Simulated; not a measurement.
InSe in space group R3m (No. 160; In on 3a, In on 3a, Se on 3a, Se on 3a) at seven volumes, r²SCAN+D4 (plane waves, PAW), shape and atoms relaxed at each. One row is withheld.

```csv
V (Å³/atom),P (GPa),gap on the k-mesh (eV)
27.152,3.29,0.92
28.047,1.88,0.85
28.942,0.79,0.83
29.837,0.00,0.85
30.732,-0.53,0.91
31.627,?,?
32.522,-0.98,1.12
```

Task: Fit the shown pressures and predict the withheld one.

Result: P = (3/2)B₀(x^(7/2) − x^(5/2))[1 + (3/4)(B′ − 4)(x − 1)] with x = (V₀/V)^(2/3). Least squares on the six rows gives V₀ = 29.859 Å³/atom, B₀ = 20.7 GPa, B′ = 11.98. At V = 31.627, x = 0.9624 and P = -0.82 GPa. The run itself gave -0.84 GPa.

Task: Do the same for the gap.

Result: A parabola in y = ln(V/V₀) gives E_g = 0.85 + (1.3)y + (21)y² eV; at y = 0.0575 that is 1.00 eV. The run gave 1.01 eV.

The workflow started from a Materials Project entry (that database holds measured and hypothetical structures alike); the Crystallography Open Database files this formula in space group No. 160, but the cells were not matched. The structure is that of the layered γ polytype, which is common at ambient conditions; a β polytype (space group No. 194) is known too. The r²SCAN+D4 relaxation kept the symmetry of its start; whether a distortion lowers the energy is not shown. Spin–orbit coupling is left out wherever it is not named.

Potentials: the later of the program's two PAW sets.
